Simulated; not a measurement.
In2Au:
```
CELL_PARAMETERS angstrom
      0.00000     4.15161     4.15161
      4.15161     0.00000     4.15161
      4.15161     4.15161     0.00000
ATOMIC_POSITIONS crystal
  In 0.62500 0.62500 0.62500
  In 0.12500 0.62500 0.62500
  In 0.62500 0.12500 0.62500
  In 0.62500 0.62500 0.12500
  Au 0.25000 0.25000 0.25000
  Au 0.00000 0.00000 0.00000
```

Relaxed with PBEsol. Special points in fractions of this cell's reciprocal vectors: Γ (0.000, 0.000, 0.000); X (0.500, 0.000, 0.500); U (0.625, 0.250, 0.625); K (0.375, 0.375, 0.750); L (0.500, 0.500, 0.500); W (0.500, 0.250, 0.750).

Q: List the band energies nearest the Fermi level at these points for PBEsol (plane waves, PAW).

A: In eV from the Fermi level; about four levels below and three above (degenerate sets whole), none deeper than 8.9 eV; points with the same levels are listed once.

| k | below | above |
|---|---|---|
| Γ | -1.65 -1.65 -1.65 -0.80 -0.80 -0.80 | 0.48 1.83 1.83 |
| X | -3.04 -3.04 -2.42 -2.42 | 2.02 2.02 3.02 3.02 |
| U | -3.01 -3.01 -2.46 -1.00 | 0.46 0.88 1.59 |
| L | -1.68 -1.68 -1.23 -1.23 -0.78 | 1.09 2.89 3.03 3.03 |
| W | -0.78 -0.78 -0.77 -0.77 | 2.93 2.93 3.59 3.59 |

Space group Fd-3m (cubic Laves (MgCu2 type)). The cell is a constructed one: a structure type filled with these elements; neither database checked (COD, Materials Project) lists it. COD files the formula under space group No. 225, so this cell is another polymorph or a model. Its standing as an ambient phase is unchecked. The PBEsol relaxation kept the symmetry of its start; whether a distortion lowers the energy is not shown. Scalar-relativistic: spin–orbit coupling is off unless named, which matters more the heavier the elements.

Potentials: the earlier of the program's two PAW sets. The files were generated under PBE; for other functionals the program regenerates the frozen cores, and for LDA and PBEsol the local potential too.
